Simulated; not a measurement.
One starting cell of NiSb (a database structure of NiSb (Materials Project)) was relaxed twice with the program (plane waves, PAW, scalar-relativistic): with PBEsol at 420 eV and with PBE at 420 eV. The PBEsol result:

```
CELL_PARAMETERS angstrom
      3.91707     0.00000     0.00000
     -1.95853     3.39228     0.00000
      0.00000     0.00000     5.06886
ATOMIC_POSITIONS crystal
  Ni 0.00000 0.00000 0.00000
  Ni 0.00000 0.00000 0.50000
  Sb 0.33333 0.66667 0.25000
  Sb 0.66667 0.33333 0.75000
```

```csv
quantity,PBEsol,PBE
space group,P6₃/mmc,P6₃/mmc
volume (Å³/atom),16.84,[?]
a (Å),3.917,[?]
c (Å),5.069,[?]
"gap (eV, no spin-orbit coupling)",0.00,[?]
pressure at 70 % of the level's own volume (GPa),111.2,[?]
```

**Question.** What does PBE give for the same quantities?

**Answer.** 
- volume (Å³/atom), PBE: 17.66
- a (Å), PBE: 3.976
- c (Å), PBE: 5.160
- gap (eV, no spin-orbit coupling), PBE: 0.00
- pressure at 70 % of the level's own volume (GPa), PBE: 96.1

Both levels end in the same structure; PBE's volume is 4.9 % larger. Neither column is exact.

Both relaxations started spin-polarised, with parallel moments of 2 μB on the Ni atoms, and ended without spin polarisation. Antiferromagnetic order was not tried.

The run could not lose the symmetry of its start; a randomly shaken copy of 4 atoms returns to this structure.

All atoms sit on sites fixed by symmetry, so only the cell could relax.

The program is an electronic-structure code.
